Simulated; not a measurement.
Data:

Mg2O:
Space group R-3m, hexagonal axes (No. 166); a = b = 3.033 Å, c = 14.920 Å, α = β = 90.00°, γ = 120.00°

| atom | site | symmetry | x | y | z |
|---|---|---|---|---|---|
| Mg | 6c | 3m | 0.0000 | 0.0000 | 0.2502 |
| O | 3a | -3m | 0.0000 | 0.0000 | 0.0000 |
(The calculation used a cell of 3 atoms; values per cell refer to that cell.)

This is the PBE+D3(BJ)-relaxed structure.

Question: All from plane-wave PAW PBE+D3(BJ), unless another level is named. Give the electronic character.

Answer: metallic (no gap).

Question: Predict the formation energy from the elements (no fitted shifts).

Answer: -1.62 eV/atom.

Question: Next, the density of states at the Fermi level?

Answer: 0.11 states/eV per atom (mean over ±0.08 eV).

The start of the workflow was typed in or built on a structure type; neither database checked (COD, Materials Project) lists it. Its standing as an ambient phase is unchecked. Symmetry was held in the PBE+D3(BJ) relaxation; whether a distortion lowers the energy is not shown. The volume moved by -17 % from the start of the relaxation. The references are the lowest solids computed at this level, not always the standard phases (solids in place of the gases).

Potentials: the earlier of the program's two PAW sets.
